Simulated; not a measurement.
The calculation used DFT PBE, scalar-relativistic, plane waves, PAW. Cutoff 420 eV, Γ-centred 12×12×12 mesh (4-atom cell), Gaussian smearing of 0.10 eV, no spin polarisation.

Formation energies are uncorrected and count from the elements' standard states at the same level.

**Question.** Give a relaxed trial structure of a cubic metal that holds Zn and 1 more element, with a formation energy near −0.09 eV/atom and a density near 2.15 g/cm³, in a cell of 4 atoms. Its symmetry should be Pm-3m (No. 221).

**Answer.** Li₃Zn, space group Pm-3m (No. 221). Li has 4 Zn at 2.87 Å and 8 Li at 2.87 Å; around Zn lie 12 Li at 2.87 Å.

```yaml
crystal:
  lattice:
    - [4.05267, 0.00000, 0.00000]
    - [0.00000, 4.05267, 0.00000]
    - [0.00000, 0.00000, 4.05267]
  atoms:
    - { symbol: Li, position: [0.00000, 0.50000, 0.50000] }
    - { symbol: Li, position: [0.50000, 0.50000, 0.00000] }
    - { symbol: Li, position: [0.50000, 0.00000, 0.50000] }
    - { symbol: Zn, position: [0.00000, 0.00000, 0.00000] }
```

The volume per atom is 16.64 Å³, the density is 2.15 g/cm³ and the formation energy is −0.09 eV/atom. The gap on the 12×12×12 mesh of the 4-atom cell is 0 eV (a metal).

The structure comes from a generated guess, relaxed at this level; another structure or a mixture of phases may lie lower. The answer needn't be unique; the calculation gave this one.

A structure relaxed within its symmetry needn't be a true minimum.

Wall time of the runs with 4 atoms in the input, where recorded: PBE single point, 0.42 s; PBE cell relaxation (2 runs), 2.6 to 4.5 s each. They ran on one thread of AMD EPYC 9R45 (Zen 5). Launch command: `dft run input.yaml --threads 1 --pin off --max-ram 2560MiB --backend cpu --events-out ev --progress --plain --runs-dir out`. Each time covers all that its run computed. The hosts were shared, and the program was a development build.
